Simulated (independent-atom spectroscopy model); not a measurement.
X-ray reflectivity of Nb / In₂O₃ / Al / LiNbO₃ / Al₂O₃

Simulated: specular X-ray reflectivity by Parratt recursion with Névot-Croce roughness and Henke factors; no beam divergence or background; θ is the grazing angle of incidence, not 2θ. Photon energy 8047.8 eV; layers from the top.

```csv
layer,density (g/cm³),thickness (nm),roughness of its top (nm)
Nb,8.34,12.9,0.99
In₂O₃,6.55,3.96,0.74
Al,2.54,16.6,0.76
LiNbO₃,4.19,42.3,0.44
Al₂O₃,3.95,substrate,0.78
```

```
θ (°)  log₁₀ R
 0.06    -0.01
 0.07    -0.01
 0.08    -0.01
 0.09    -0.01
  0.1    -0.01
 0.11    -0.02
 0.12    -0.02
 0.13    -0.02
 0.14    -0.02
 0.15    -0.02
 0.16    -0.03
 0.17    -0.03
 0.18    -0.03
 0.19    -0.03
  0.2    -0.03
 0.21    -0.04
 0.22    -0.04
 0.23    -0.04
 0.24    -0.04
 0.25    -0.05
 0.26    -0.05
 0.27    -0.06
 0.28    -0.06
 0.29    -0.06
  0.3    -0.07
 0.31    -0.08
 0.32    -0.09
 0.33    -0.10
 0.34    -0.11
 0.35    -0.13
 0.36    -0.16
 0.37    -0.18
 0.38    -0.21
 0.39    -0.25
  0.4    -0.30
 0.41    -0.37
 0.42    -0.46
 0.43    -0.59
 0.44    -0.77
 0.45    -1.00
 0.46    -1.29
 0.47    -1.58
 0.48    -1.69
 0.49    -1.60
  0.5    -1.51
 0.51    -1.47
 0.52    -1.48
 0.53    -1.50
 0.54    -1.55
 0.55    -1.60
```

The reflectivity stays below one half from 0.4° on. Away from its ends the grid shows 1 minimum deeper than 0.02 in log₁₀ R, and log₁₀ R is -1.6 at 0.55°.
